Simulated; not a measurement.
EuMg2Sb2 in space group P-3m1 (No. 164; Mg on 2d, Sb on 2d, Eu on 1a), plane-wave PAW r²SCAN, all energies at zero smearing, with the estimated change up to a 700 eV cutoff added, with one set of potentials and settings (totals compare only within such a set). Cell of 5 atoms (2 Mg, 2 Sb, 1 Eu): -25635.886 eV.

| element | reference phase | E (eV/atom) |
|---|---|---|
| Mg | P6_3/mmc, 2 atoms in the cell | -1926.4086 |
| Sb | R-3m, 2 atoms in the cell | -6499.1272 |
| Eu | P6_3/mmc, 2 atoms in the cell, spin-polarised | -8780.2119 |

Formation energy per atom, worked out: (-25635.886 − 2×(-1926.4086) − 2×(-6499.1272) − 1×(-8780.2119))/5 = -0.921 eV/atom (-89 kJ per mol of atoms), at 0 K, without zero-point energy or fitted corrections.

The workflow started from an entry of the Crystallography Open Database (COD). Its standing as an ambient phase is unchecked. The r²SCAN relaxation kept the symmetry of its start; its stability against distortions is not shown here. Magnetic state: ferromagnetic, the only order run, not a proven ground state. The cell computed holds one magnetic atom, so no antiferromagnetic order was within reach. The 4f shell is in the valence, and the state reached may lie above the lowest one. Other orbital occupations within this spin state were not tried. No Hubbard U is applied. The references are the lowest solids computed at this level, not always the standard phases. Spin–orbit coupling is left out wherever it is not named.

Potentials: the later of the program's two PAW sets.
